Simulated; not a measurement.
TaSi2:
```cif
data_Si6Ta3
_chemical_formula_sum 'Ta3 Si6'
_space_group_name_H-M_alt 'P6222'
_space_group_IT_number 180
_space_group_name_Hall 'P 62 2 (0 0 4)'
_cell_length_a 4.76193
_cell_length_b 4.76193
_cell_length_c 6.55307
_cell_angle_alpha 90.000
_cell_angle_beta 90.000
_cell_angle_gamma 120.000
loop_
_atom_site_label
_atom_site_type_symbol
_atom_site_symmetry_multiplicity
_atom_site_Wyckoff_symbol
_atom_site_fract_x
_atom_site_fract_y
_atom_site_fract_z
_atom_site_occupancy
Ta1 Ta 3 c 0.50000 0.00000 0.00000 1
Si1 Si 6 i 0.15910 0.31820 0.00000 1
```

Relaxed with PBEsol in a plane-wave PAW code. Indices refer to the conventional cell of P6_222, a = b = 4.762 Å, c = 6.553 Å, α = β = 90.00°, γ = 120.00°.

### Question
Simulate the powder diffraction pattern (Fe Kα, λ = 1.93735 Å; lines above 1 %) up to 2θ = 90°.

### Answer
Simulated powder pattern, Fe Kα, λ = 1.93735 Å (kinematic, ideal powder, no thermal factors, no anomalous dispersion; the 30 strongest lines at most, above 1 %, up to 2θ = 90°):

```json
[
 {"2θ (°)": "27.17", "d (Å)": "4.124", "I/Imax (%)": "16", "hkl": "(1 0 -1 0)"},
 {"2θ (°)": "32.23", "d (Å)": "3.490", "I/Imax (%)": "100", "hkl": "(1 0 -1 1)"},
 {"2θ (°)": "44.37", "d (Å)": "2.565", "I/Imax (%)": "45", "hkl": "(1 0 -1 2)"},
 {"2θ (°)": "48.01", "d (Å)": "2.381", "I/Imax (%)": "11", "hkl": "(1 1 -2 0)"},
 {"2θ (°)": "51.30", "d (Å)": "2.238", "I/Imax (%)": "72", "hkl": "(1 1 -2 1)"},
 {"2θ (°)": "52.65", "d (Å)": "2.184", "I/Imax (%)": "25", "hkl": "(0003)"},
 {"2θ (°)": "56.04", "d (Å)": "2.062", "I/Imax (%)": "27", "hkl": "(2 0 -2 0)"},
 {"2θ (°)": "60.24", "d (Å)": "1.930", "I/Imax (%)": "4.3", "hkl": "(1 0 -1 3)"},
 {"2θ (°)": "60.39", "d (Å)": "1.926", "I/Imax (%)": "45", "hkl": "(1 1 -2 2)"},
 {"2θ (°)": "74.00", "d (Å)": "1.610", "I/Imax (%)": "6.4", "hkl": "(1 1 -2 3)"},
 {"2θ (°)": "76.85", "d (Å)": "1.559", "I/Imax (%)": "3.2", "hkl": "(2 1 -3 0)"},
 {"2θ (°)": "79.02", "d (Å)": "1.523", "I/Imax (%)": "9.7", "hkl": "(1 0 -1 4)"},
 {"2θ (°)": "79.40", "d (Å)": "1.516", "I/Imax (%)": "18", "hkl": "(2 1 -3 1)"},
 {"2θ (°)": "80.49", "d (Å)": "1.499", "I/Imax (%)": "21", "hkl": "(2 0 -2 3)"},
 {"2θ (°)": "86.98", "d (Å)": "1.408", "I/Imax (%)": "15", "hkl": "(2 1 -3 2)"},
 {"2θ (°)": "89.61", "d (Å)": "1.375", "I/Imax (%)": "2.2", "hkl": "(3 0 -3 0)"}
]
```

Symmetry was held in the PBEsol relaxation; of distortions, only those at the zone centre were tested. The run is not spin-polarised. Scalar-relativistic: spin–orbit coupling is off unless named, which matters more the heavier the elements.

Potentials: the later of the program's two PAW sets.
